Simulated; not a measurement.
An input:

Input:
```yaml
crystal:
  lattice:
    - [4.0372425923, 0.0, 0.0]
    - [-2.0186212961, 3.4963546461, 0.0]
    - [0.0, 0.0, 5.1226628662]
  atoms:
    - { symbol: Se, position: [0.2487904737, 0.0, 0.8333333333] }
    - { symbol: Se, position: [0.0, 0.2487904737, 0.1666666667] }
    - { symbol: Se, position: [0.7512095263, 0.7512095263, 0.5] }
kpoints:
  mp_grid: { grid: [8, 8, 6] }
  band_path:
    path:
      - [[0.0, 0.0, 0.0], [0.5, 0.0, 0.0], [0.3333333333, 0.3333333333, 0.0], [0.0, 0.0, 0.0], [0.0, 0.0, 0.5], [0.5, 0.0, 0.5], [0.3333333333, 0.3333333333, 0.5], [0.0, 0.0, 0.5]]  # Γ-M-K-Γ-A-L-H-A
      - [[0.5, 0.0, 0.5], [0.5, 0.0, 0.0]]  # L-M
      - [[0.3333333333, 0.3333333333, 0.5], [0.3333333333, 0.3333333333, 0.0]]  # H-K
      - [VBM, CBM]
    npoints: 12
basis: { xc_grid: 2 }
hamiltonian:
  xc: pbesol
  pseudopotentials: { kind: paw }
scf:
  n_extra_bands: 8
  convergence: { dr2_threshold: 0.0000000001 }
  occupations: { method: fixed }
checkpoint: { write: static.run }
output:
  forces: true
  stress: true
  eigenvalues: true
  cutoff_correction: 700 eV
  dos:
    e_range: [-15.0, 12.0]
    de: 0.05
    nscf_kmesh: { grid: [12, 12, 8] }
    projected: { site_lists: { cell: [Se] } }
```

**Question.** How many symmetry operations and irreducible k-points will the run report?

**Answer.** 6 operations, 50 of 384 k-points.

**Question.** With a cutoff of 420 eV, how many plane waves at Γ?

**Answer.** 1409.

It took around 60 core-seconds (rough) on shared server cores.

Space group P3_121 (trigonal Se type). The PBEsol relaxation kept the symmetry of its start. A crystal of weakly bound chains computed without a dispersion correction: the cell and the soft elastic constants depend strongly on that.

Potentials: the later of the program's two PAW sets.

The program is a plane-wave DFT code.
